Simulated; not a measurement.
BaHCl in space group P4/nmm (No. 129; Cl on 2c, Ba on 2c, H on 2a) under volume change, PBE (plane waves, PAW), shape and atoms relaxed at each volume.

```
V (Å³/atom)  E − E(relaxed) (meV/atom)  P (GPa)  gap on the k-mesh (eV)
-----------  -------------------------  -------  ----------------------
21.513                            22.8     3.74                    3.13
22.223                             9.6     2.29                    3.25
22.932                             2.3     1.06                    3.36
23.641                             0.0     0.00                    3.46
24.350                             ___      ___                     ___
25.059                             7.7    -1.66                    3.63
25.769                             ___      ___                     ___
```

Problem. What belongs in the gaps?

Solution. 
- 25.769, E − E(relaxed) (meV/atom): 16.5
- 25.769, P (GPa): -2.30
- 25.769, gap on the k-mesh (eV): 3.70
- 24.350, E − E(relaxed) (meV/atom): 2.0
- 24.350, P (GPa): -0.90
- 24.350, gap on the k-mesh (eV): 3.55

Problem. What does a third-order Birch–Murnaghan fit give for V₀, B₀ and B′?

Solution. V₀ = 23.64 Å³/atom, B₀ = 32.3 GPa, B′ = 4.3.

Problem. How does the gap respond to pressure near equilibrium?

Solution. dE_g/d ln V ≈ 3.1 eV, so dE_g/dP = −(dE_g/d ln V)/B₀ ≈ -96 meV/GPa (for the gap sampled on this mesh).

The workflow started from an entry of the Crystallography Open Database (COD). Whether it is the stable phase at ambient conditions was not checked. The cell was relaxed with PBE under the symmetry of its start; its stability against distortions is not shown here. Scalar-relativistic: spin–orbit coupling is off unless named, which matters more the heavier the elements.

Potentials: the later of the program's two PAW sets.
